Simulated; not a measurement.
ZrC (rock salt), relaxed and computed with several functionals (plane waves, PAW).

```csv
functional,a (Å),ΔH_f (eV/atom)
PBE,4.708,-0.86
LDA,4.641,-0.92
PBEsol,?,?
r²SCAN,4.711,-1.01
```

Task: Complete the blanks.

Result: 
- PBEsol, a (Å): 4.669
- PBEsol, ΔH_f (eV/atom): -0.92

All cells were relaxed under the symmetry of their starts (and spin orders); stability against distortions was not tested throughout. Rows with no word on spin ran without spin polarisation. Spin–orbit coupling is left out wherever it is not named.

Potentials: the later of the program's two PAW sets.

The program is a plane-wave DFT code.

Formation energies count from the lowest solids of the elements computed at the same level, not from gases.
